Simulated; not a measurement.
CuCl (zinc blende, F-43m), DFT-PBEsol with PAW potentials. The conduction-band minimum lies at Γ, with 1 equivalent valley. Second derivatives d²E/dk² of the lowest band at one valley (eV·Å²), along Cartesian directions:

| direction | d²E/dk² |
|---|---|
| [100] | 37.76 |
| [010] | 37.76 |
| [001] | 37.76 |
| [110] | 37.75 |
| [101] | 37.75 |
| [011] | 37.75 |

Problem. Find the principal effective masses, the density-of-states mass and the conductivity mass.

Solution. Off-diagonal terms follow from H_xy = H[110] − (H_xx + H_yy)/2, and m*/mₑ = 7.620 eV·Å² over each eigenvalue: 0.20, 0.20, 0.20. One valley's DOS mass (m₁m₂m₃)^(1/3) = 0.20, conductivity mass 3/(Σ 1/mᵢ) = 0.20 mₑ.

Problem. What effective density of states Nc follows at 300 K for parabolic valleys?

Solution. Nc = 2.509e19 × 1 × (0.20)^(3/2) ≈ 2.2e18 cm⁻³.

The PBEsol relaxation kept the symmetry of its start. No spin polarisation was allowed.

Potentials: the earlier of the program's two PAW sets. The files were generated under PBE; for other functionals the program regenerates the frozen cores, and for LDA and PBEsol the local potential too.

Edges and masses are those of Kohn–Sham bands, whose gap is no quasiparticle gap.
